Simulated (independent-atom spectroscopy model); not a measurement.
X-ray reflectivity of La / Ni / WSe₂ / Si / InP

Model calculation of the specular X-ray reflectivity by Parratt recursion with Névot-Croce roughness and Henke factors; no beam divergence or background; θ is the grazing angle of incidence, not 2θ. Photon energy 10000 eV; layers from the top.

```
layer  density (g/cm³)  thickness (nm)  roughness of its top (nm)
   La             5.67            6.04                       0.31
   Ni             7.73            18.7                       0.31
 WSe₂             8.35            20.8                       0.87
   Si             2.22            7.52                       0.21
  InP             4.81       substrate                        0.8
```

```tsv
θ (°)	log₁₀ R
0.06	-0.02
0.07	-0.03
0.08	-0.03
0.09	-0.04
0.1	-0.04
0.11	-0.05
0.12	-0.05
0.13	-0.06
0.14	-0.06
0.15	-0.07
0.16	-0.07
0.17	-0.08
0.18	-0.09
0.19	-0.10
0.2	-0.11
0.21	-0.12
0.22	-0.13
0.23	-0.14
0.24	-0.16
0.25	-0.18
0.26	-0.20
0.27	-0.24
0.28	-0.28
0.29	-0.35
0.3	-0.46
0.31	-0.62
0.32	-0.76
0.33	-1.08
0.34	-1.81
0.35	-2.03
0.36	-1.85
0.37	-2.30
0.38	-4.45
0.39	-2.39
0.4	-2.23
0.41	-2.64
0.42	-3.81
0.43	-2.41
0.44	-2.01
0.45	-1.91
0.46	-1.99
0.47	-2.22
0.48	-2.43
0.49	-2.37
0.5	-2.18
0.51	-2.07
0.52	-2.06
0.53	-2.16
0.54	-2.35
0.55	-2.49
0.56	-2.36
0.57	-2.13
0.58	-1.98
0.59	-1.96
0.6	-2.06
0.61	-2.30
0.62	-2.67
0.63	-2.73
0.64	-2.42
0.65	-2.22
```

The reflectivity stays below one half from 0.29° on. Away from its ends the grid shows 6 minima deeper than 0.02 in log₁₀ R, and log₁₀ R is -2.2 at 0.65°.
